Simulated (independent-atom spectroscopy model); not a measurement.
Simulated ion backscattering from a thin film (Rutherford cross sections with L'Ecuyer screening, mean atomic weights, no energy loss or resonances); ideal resolution, and atoms about as light as the ion give no peak. Conditions: 2 MeV ⁴He ions, scattering angle 160°.

Task: Which composition gives this spectrum?

```
energy (keV)  relative intensity
         872                 5.0
        1779               100.0
        1854                71.9
```

In this model the signal per atom, relative to the largest, is 0.0115 for the peak at 872, 0.464 for the peak at 1779, 1.00 for the peak at 1854.

A. Cs₃TlF₆
B. CsTlF₄
C. CsTlF₃
D. Cs₂Tl₃F₅

Result: A. Assignments: 872 F, 1779 Cs, 1854 Tl. Intensity over signal per atom gives F 5.0/0.0115 ≈ 430, Cs 100.0/0.464 ≈ 220, Tl 71.9/1.00 ≈ 72, in the ratio 6 : 3 : 1.
